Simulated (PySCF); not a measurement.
**What different calculations give for CH3I (SMILES CI)**

```json
[
 {"quantity": "dipole moment", "value": "2.00 D", "level": "HF/def2-TZVPD, PySCF", "conditions": "[1]"},
 {"quantity": "dipole moment", "value": "1.74 D", "level": "M06-2X/def2-TZVPD, PySCF", "conditions": "[1]"},
 {"quantity": "highest occupied level", "value": "-9.84 eV", "level": "HF/def2-TZVPD, PySCF", "conditions": "[1]"},
 {"quantity": "highest occupied level", "value": "-8.48 eV", "level": "M06-2X/def2-TZVPD, PySCF", "conditions": "[1]"},
 {"quantity": "mean static polarisability", "value": "48.9 bohr³", "level": "HF/def2-TZVPD, PySCF", "conditions": "[1]"},
 {"quantity": "mean static polarisability", "value": "49.0 bohr³", "level": "M06-2X/def2-TZVPD, PySCF", "conditions": "[1]"},
 {"quantity": "orbital gap", "value": "10.99 eV", "level": "HF/def2-TZVPD, PySCF", "conditions": "[1]"},
 {"quantity": "orbital gap", "value": "8.08 eV", "level": "M06-2X/def2-TZVPD, PySCF", "conditions": "[1]"}
]
```

[1] gas phase, geometry B3LYP-D3(BJ)/def2-TZVP.

Levels differ between rows, so values are not all on one footing.
